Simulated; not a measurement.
A starting guess for Y$_{2}$N:

```xyz
6
Lattice="5.0230 0.0000 0.0000 0.0000 5.0230 0.0000 0.0000 0.0000 7.6644" Properties=species:S:1:pos:R:3 pbc="T T T"
Y      0.0000     0.0000     0.0000
Y      2.5115     2.5115     0.0000
Y      2.5115     0.0000     2.0694
Y      0.0000     2.5115     5.5950
N      2.5115     0.0000     5.3650
N      0.0000     2.5115     2.2993
```

Problem. What pressure and largest force component does plane-wave PAW LDA find here?

Solution. -9.8 GPa and 3.74 eV/Å.

Problem. Cell and atoms are relaxed under the start's symmetry. What changes?

Solution. The volume shrinks by 41.9 % and the energy changes by -2866 meV/atom; space group P4/mmm (from P4/nmm). Structure at the end of this first relaxation, on a coarse k-mesh:
```xyz
6
Lattice="4.8733 0.0000 0.0000 0.0000 4.8733 0.0000 0.0000 0.0000 4.7286" Properties=species:S:1:pos:R:3 pbc="T T T"
Y      0.0000     0.0000     0.0000
Y      2.4366     2.4366     0.0000
Y      2.4366     0.0000     2.3643
Y      0.0000     2.4366     2.3643
N      2.4366     0.0000     4.7286
N      0.0000     2.4366     0.0000
```

The cell is a constructed one: a structure type filled with these elements; neither database checked (COD, Materials Project) lists it. Whether it is the stable phase at ambient conditions was not checked. The cell was relaxed with LDA under the symmetry of its start; whether a distortion lowers the energy is not shown. No spin polarisation was allowed.

Potentials: the later of the program's two PAW sets.
